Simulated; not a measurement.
The relaxed structure here is a generated cell of SnS2: the first start was made by placing the elements on the sites of a structure type, and the end was not matched to a known phase here, so it may be hypothetical. Known forms of SnS2 include space group No. 164.

The end point of a relaxation of SnS2. Method: PBE (plane waves to 420 eV, PAW, scalar-relativistic).

```cif
data_S4Sn2
_chemical_formula_sum 'S4 Sn2'
_space_group_name_H-M_alt 'P 1'
_space_group_IT_number 1
_cell_length_a 5.82490
_cell_length_b 3.82490
_cell_length_c 7.15164
_cell_angle_alpha 90.000
_cell_angle_beta 99.334
_cell_angle_gamma 90.000
loop_
_space_group_symop_operation_xyz
  'x, y, z'
loop_
_atom_site_label
_atom_site_type_symbol
_atom_site_fract_x
_atom_site_fract_y
_atom_site_fract_z
_atom_site_occupancy
S1 S 0.96614 0.00000 0.97001 1
Sn1 Sn 0.50318 0.50000 0.17158 1
S2 S 0.09839 0.50000 0.60270 1
Sn2 Sn 0.35382 0.00000 0.72179 1
S3 S 0.57928 0.00000 0.40974 1
S4 S 0.99919 0.50000 0.12418 1
```

Determine the symmetry and give the standard cell with its independent sites.

Space group Pm (No. 6); a = 5.8249 Å, b = 3.8249 Å, c = 7.1516 Å, α = 90.00°, β = 99.33°, γ = 90.00°

```tsv
atom	site	symmetry	x	y	z
S	1a	m	0.9661	0.0000	0.9700
Sn	1b	m	0.5032	0.5000	0.1716
S	1b	m	0.0984	0.5000	0.6027
Sn	1a	m	0.3538	0.0000	0.7218
S	1a	m	0.5793	0.0000	0.4097
S	1b	m	0.9992	0.5000	0.1242
```

Give the shortest distances between elements (the closest pairs, up to four, under 3.6 Å).

S–S 2.20 Å; S–Sn 2.49 Å.

| Property | Value |
|---|---|
| Volume per atom | 26.20 Å³ |
| Band gap | no gap (metallic) |
| Density of states at the Fermi level | about 0.22 states/eV/atom (0.05 eV Fermi–Dirac broadening, 8×12×7 k-mesh) |

The relaxed cell holds zigzag chains of bonded S atoms along b (S–S 2.20 Å). The run was not spin-polarised.

The run could not lose the symmetry of its start, so the end can be a saddle point.

It was reached from a disturbed copy of a P-3m1 (No. 164) cell (CdI2 type), against which it lies +0.28 eV/atom.
